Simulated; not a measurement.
One crystal and one scan (energy against volume) at two levels, PBE (plane waves to 420 eV, PAW, scalar-relativistic) and PBEsol (plane waves to 420 eV, PAW, scalar-relativistic), each from its own relaxed cell and on its own mesh. The cell shown is that of PBE.

hypothetical Al (diamond)

```
CELL_PARAMETERS angstrom
      0.00000     3.02380     3.02380
      3.02380     0.00000     3.02380
      3.02380     3.02380     0.00000
ATOMIC_POSITIONS crystal
  Al 0.75000 0.75000 0.75000
  Al 0.50000 0.50000 0.50000
```

E(V) scan at fixed shape, V₀ the volume above. Symmetry pins the atoms to their sites.

The energy includes the smearing's −TS. Al was placed on the diamond prototype; in this space group it isn't among the measured cells at hand, so it is a hypothetical phase, unless it forms under other conditions; the measured ambient cells at hand have space group No. 225. Al was relaxed with its symmetry unable to fall. Percentages come from the unrounded values. Both scans cover V/V₀ from 0.840 to 1.160.

```json
[
 {"quantity": "Lattice constant a (Å)", "PBE": "6.048", "PBEsol": "5.995", "PBE − PBEsol": "+0.053 (+0.9 %)"},
 {"quantity": "Pressure at the smallest volume (GPa)", "PBE": "9.2", "PBEsol": "9.8", "PBE − PBEsol": "-0.6 (-6 %)"},
 {"quantity": "Energy cost of the largest compression (meV/atom)", "PBE": "110", "PBEsol": "115", "PBE − PBEsol": "-5 (-4 %)"},
 {"quantity": "Energy cost of the largest expansion (meV/atom)", "PBE": "63", "PBEsol": "66", "PBE − PBEsol": "-3 (-5 %)"},
 {"quantity": "Bulk modulus B₀ (third-order Birch-Murnaghan fit) (GPa)", "PBE": "36.9", "PBEsol": "39.6", "PBE − PBEsol": "-2.7 (-6.8 %)"},
 {"quantity": "Pressure derivative B₀′ (fit)", "PBE": "4.2", "PBEsol": "4.1", "PBE − PBEsol": "+0.1 (+2 %)"},
 {"quantity": "Pressure for 5 % compression (fit) (GPa)", "PBE": "2.1", "PBEsol": "2.3", "PBE − PBEsol": "-0.2 (-7 %)"}
]
```

PBE gives the higher value for: lattice constant a. PBE gives the lower value for: pressure at the smallest volume; energy cost of the largest compression; energy cost of the largest expansion; bulk modulus B₀.

ΔE (meV/atom), each from the relaxed starting cell of its own level:

```
V/V₀   PBE  PBEsol
-----  ---  ------
0.840  110     115
0.872   66      69
0.904   35      37
0.936   15      15
0.968    3       4
1.000    0       0
1.032    3       3
1.064   12      12
1.096   25      26
1.128   42      44
1.160   63      66
```

(A scan under strain: stresses follow from slopes of the energy per volume, elastic moduli from its curvatures.)
